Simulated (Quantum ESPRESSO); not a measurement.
Field gradients of BiF$_{3}$ from the PAW reconstruction of the field gradient on a scalar-relativistic PBE ground state (a modified build of Quantum ESPRESSO, JTH datasets). The input of pw.x:

```
&CONTROL
  calculation = 'scf'
  prefix = 'x'
  pseudo_dir = './pseudo'
  outdir = './out'
  tprnfor = .true.
/
&SYSTEM
  ibrav = 0
  nat = 8
  ntyp = 2
  ecutwfc = 45
  ecutrho = 180
  occupations = 'fixed'
  nbnd = 40
/
&ELECTRONS
  conv_thr = 1e-11
/
ATOMIC_SPECIES
Bi 208.980 Bi.GGA_PBE-JTH.UPF
F 18.998 F.GGA_PBE-JTH.UPF
CELL_PARAMETERS angstrom
    4.123929937894     0.000000000000     0.000000000000
   -2.061964968947     3.571428089643     0.000000000000
    0.000000000000     0.000000000000     7.028040000000
ATOMIC_POSITIONS crystal
Bi     0.333333000000     0.666667000000     0.250000000000
Bi     0.666666333333     0.333333666667     0.750000000000
F     -0.000000333333     0.000000333333     0.750000000000
F     -0.000000333333     0.000000333333     0.250000000000
F      0.666666333333     0.333333666667     0.084651487243
F      0.333333000000     0.666667000000     0.915348512757
F      0.333333000000     0.666667000000     0.584651487243
F      0.666666333333     0.333333666667     0.415348512757
K_POINTS automatic
6 6 3 0 0 0
```
The cell was made here from a computed Materials Project entry: F5 and its equivalents moved by 0.04 Å along (0.00, 0.00, 1.00), space group kept. The parent is BiF3 in P6₃/mmc; whether this form has been observed was not checked. Stability against distortions was not tested.

Vzz is the sum of three terms, each taken along its main axis: the smooth valence density, the ions (nucleus and frozen core) with the augmentation charges of all other spheres, and the all-electron minus smooth density in the atom's own sphere. The split hangs on the datasets.  Cores are frozen. Against all-electron runs on small test molecules, this scheme's |Vzz| missed by −6 to +4 % (−29 % in KF) on F. Bi had no test against all-electron runs. Spin–orbit coupling is left out, a limit on Bi.

```tsv
site	smooth valence density	ions and other spheres	own sphere	Vzz (a.u.)
Bi (atoms 1, 2)	0.015	-0.020	?	?
F1 (atoms 3, 4)	0.083	-0.215	?	?
F2 (atoms 5, 6, 7, 8)	-0.071	0.122	?	?
```

Fill in the missing entries.


- Bi (atoms 1, 2), own sphere: -1.576
- Bi (atoms 1, 2), Vzz (a.u.): -1.581
- F1 (atoms 3, 4), own sphere: -0.596
- F1 (atoms 3, 4), Vzz (a.u.): -0.728
- F2 (atoms 5, 6, 7, 8), own sphere: 0.200
- F2 (atoms 5, 6, 7, 8), Vzz (a.u.): 0.252
